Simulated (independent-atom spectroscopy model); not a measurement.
Simulated ion backscattering from a thin film (Rutherford cross sections with L'Ecuyer screening, mean atomic weights, no energy loss or resonances); ideal resolution, and atoms about as light as the ion give no peak. Conditions: 2 MeV ⁴He ions, scattering angle 150°.

Question: Which composition gives this spectrum?

```csv
energy (keV),relative intensity
1738,47.3
1827,100.0
```

In this model the signal per atom, relative to the largest, is 0.473 for the peak at 1738, 1.00 for the peak at 1827.

A. Ho₃Pd
B. HoPd₃
C. Ho₃Pd₂
D. HoPd

Answer: D. Assignments: 1738 Pd, 1827 Ho. Intensity over signal per atom gives Pd 47.3/0.473 ≈ 100, Ho 100.0/1.00 ≈ 100, in the ratio 1 : 1.
